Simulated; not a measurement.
Input:

Input:
```yaml
crystal:
  lattice:
    - [3.7808759673, 0.0, 0.0]
    - [0.0, 3.7808759673, 0.0]
    - [0.0, 0.0, 3.7808759673]
  atoms:
    - { symbol: Cu, position: [0.0, 0.5, 0.5] }
    - { symbol: Cu, position: [0.5, 0.0, 0.5] }
    - { symbol: Cu, position: [0.5, 0.5, 0.0] }
    - { symbol: Au, position: [0.0, 0.0, 0.0] }
kpoints:
  mp_grid: { grid: [11, 11, 11] }
  band_path:
    path:
      - [[0.0, 0.0, 0.0], [0.0, 0.5, 0.0], [0.5, 0.5, 0.0], [0.0, 0.0, 0.0], [0.5, 0.5, 0.5], [0.0, 0.5, 0.0]]  # Γ-X-M-Γ-R-X
      - [[0.5, 0.5, 0.5], [0.5, 0.5, 0.0]]  # R-M
    npoints: 18
basis: { xc_grid: 2 }
hamiltonian:
  xc: pbe
  pseudopotentials: { kind: paw }
scf:
  n_extra_bands: 8
  convergence: { dr2_threshold: 0.0000000001 }
  occupations: { method: gaussian, width: 0.1 }
checkpoint: { write: metal.run }
output:
  forces: true
  stress: true
  eigenvalues: true
  cutoff_correction: 700 eV
  dos:
    e_range: [-15.0, 12.0]
    de: 0.05
    nscf_kmesh: { grid: [16, 16, 16] }
    projected: { site_lists: { cell: [Au, Cu] } }
```

Output (shortened):

```
Pseudopotential: Cu, paw, valence charge 19
Pseudopotential: Au, paw, valence charge 19
Functional definition: PBE
Crystal: 4 atoms, lattice volume = 54.048 Å³
Basis set: ecut = 420 eV, 1021 PW (Γ), exchange–correlation on 54×54×54 points (8 copies of the dense FFT grid, shifted against one another)
Bands: 46, of which v1, the nominal top of the filled ones, is band 38 counted from 1 (37 counted from 0)
Symmetry: 48 space group operations
Space group: Pm-3m (ITA 221), of the structure as read, at distance tolerance 3.8e-5 Å
k-points: 56 of 1331
SCF iter   1: F=—  HF=-33025.017731 eV  |F-HF|=—  |Δ(HF+E_count)|=         —  Δρ=1.41e-3  dr2=7.74e-4  ethr=1.77e-3  ⟨swp⟩=5.5  Hψ=8428  notcnv=0  defer=40
preconditioner: auto → Kerker (q_TF=auto, 2.888 Å⁻¹)
SCF iter   2: F=—  HF=-33025.018434 eV  |F-HF|=—  |Δ(HF+E_count)|=   7.03e-4  Δρ=7.73e-4  dr2=2.93e-4  ethr=1.02e-6  ⟨swp⟩=2.2  Hψ=5082  notcnv=0  defer=51
SCF iter   3: F=—  HF=-33025.018537 eV  |F-HF|=—  |Δ(HF+E_count)|=   1.03e-4  Δρ=3.82e-4  dr2=9.88e-5  ethr=3.86e-7  ⟨swp⟩=2.3  Hψ=3588  notcnv=0  defer=51
SCF iter   4: F=—  HF=-33025.018514 eV  |F-HF|=—  |Δ(HF+E_count)|=   2.25e-5  Δρ=1.34e-4  dr2=1.26e-5  ethr=1.30e-7  ⟨swp⟩=2.0  Hψ=3321  notcnv=0  defer=51
SCF iter   5: F=—  HF=-33025.018503 eV  |F-HF|=—  |Δ(HF+E_count)|=   1.15e-5  Δρ=3.97e-5  dr2=1.34e-6  ethr=1.66e-8  ⟨swp⟩=2.1  Hψ=3510  notcnv=0  defer=51
SCF iter   6: F=—  HF=-33025.018498 eV  |F-HF|=—  |Δ(HF+E_count)|=   4.42e-6  Δρ=1.46e-5  dr2=1.01e-7  ethr=1.76e-9  ⟨swp⟩=2.0  Hψ=3529  notcnv=0  defer=51
SCF iter   7: F=—  HF=-33025.018498 eV  |F-HF|=—  |Δ(HF+E_count)|=   3.03e-8  Δρ=7.39e-6  dr2=1.96e-8  ethr=1.33e-10  ⟨swp⟩=2.0  Hψ=3574  notcnv=0  defer=51
SCF iter   8: F=—  HF=-33025.018498 eV  |F-HF|=—  |Δ(HF+E_count)|=   2.24e-9  Δρ=6.22e-7  dr2=9.89e-11  ethr=1.00e-12  ⟨swp⟩=8.0  Hψ=13459  notcnv=0
SCF iter   9: F=-33025.018498 eV  HF=-33025.018498 eV  |F-HF|=3.64e-11  |Δ(HF+E_count)|=  7.28e-12  Δρ=3.70e-7  dr2=6.69e-11  ethr=1.00e-12  ⟨swp⟩=4.0  Hψ=8993  notcnv=0
SCF 1 converged in 9 iterations: F = -33025.018498 eV  dr2 = 6.69e-11
NSCF: frozen V_eff on 110 k-points
NSCF: frozen V_eff on 165 k-points
SCF converged after 9 iterations
Free energy (F): -33025.018498 eV
Harris-Foulkes:  -33025.018498 eV  (|F-HF|=3.64e-11)
Internal energy: -33025.012129 eV  (E = F + TS)
E sigma→0 (E₀):  -33025.015314 eV
Entropy (-TS):   -0.006369 eV (-1.592 meV/atom)
Estimated correction to a cutoff of 700 eV: -0.011568 eV
Fermi energy:    17.474375 eV
--- Per-component energies (eV) ---
  E_band       = -1303.068892
  E_kinetic    = 1503.026720
  E_local      = -14241.494660  (includes V_loc(G=0)·N_el)
  E_nonlocal   = 1251.029496
  E_hartree    = 6267.813118
  E_xc         = -495.669791
  E_vxc        = -620.618999  (∫ρ·V_xc dr)
  E_paw        = -14702.397262  (= ΣΔE_a)
  E_vpaw       = -1730.638984  (= ΣTr[D̂ρ^β])
  E_aug_tail   = 0.002167  (compensation charges beyond the density's cutoff)
  E_ewald      = -12607.321918
  E_smearing   = -0.006369  (= −TS)
  E_closure    =  0.000000  (closes the sum)
  Σ components = -33025.018498   (vs F -33025.018498, Δ=0.00e0)
  [band-id]    e_kinetic+e_local+e_nonlocal+2·e_hartree+e_vxc+e_vpaw+e_augmentation_tail = -1303.068023   (vs E_band -1303.068892, Δ=8.68e-4)
--- Forces (eV/Å), atoms counted from 1 ---
  atom   1  Cu     0.00000000     0.00000000     0.00000000
  atom   2  Cu     0.00000000     0.00000000     0.00000000
  atom   3  Cu     0.00000000     0.00000000     0.00000000
  atom   4  Au     0.00000000     0.00000000     0.00000000
  max |Σ_I F_I| component: 0.0 eV/Å
--- Stress (GPa, compression-positive) ---
       -0.001890       0.000000       0.000000
        0.000000      -0.001890       0.000000
        0.000000       0.000000      -0.001890
  P = ⅓ Tr σ = -0.0019 GPa (-0.019 kbar)
--- Band table (eV; the first three rows and the last of 56) ---
  k-point 0: bands = ["-94.8971", "-94.8901", "-94.8901", "-88.4949", "-52.2959", "-52.2959", "-52.2959", "-52.2696", "-52.2696", "-52.2696", "-52.2531", "-52.2531", "-52.2531", "-39.9146", "-39.9146", "-39.9146", "7.9934", "11.2403", "11.2403", "12.0405", …
  k-point 1: bands = ["-94.8970", "-94.8902", "-94.8901", "-88.4949", "-52.2954", "-52.2954", "-52.2951", "-52.2697", "-52.2697", "-52.2696", "-52.2540", "-52.2535", "-52.2535", "-39.9149", "-39.9146", "-39.9146", "8.0913", "11.2766", "11.2866", "12.0600", …
  k-point 2: bands = ["-94.8967", "-94.8906", "-94.8901", "-88.4949", "-52.2941", "-52.2941", "-52.2926", "-52.2701", "-52.2701", "-52.2697", "-52.2566", "-52.2545", "-52.2545", "-39.9157", "-39.9146", "-39.9146", "8.3798", "11.3777", "11.4076", "12.1145", …
  k-point 55: bands = ["-94.8926", "-94.8924", "-94.8924", "-88.4948", "-52.3087", "-52.2905", "-52.2904", "-52.2904", "-52.2566", "-52.2566", "-52.2550", "-52.2550", "-52.2550", "-39.9173", "-39.9172", "-39.9172", "11.1787", "11.2062", "11.2062", "12.2914", …
```

Cost: very roughly 50 core-seconds on shared cores.

The cell was relaxed with PBE under the symmetry of its start. The run is not spin-polarised. Spin–orbit coupling is left out wherever it is not named.

Potentials: the later of the program's two PAW sets.

The program is a plane-wave DFT code.
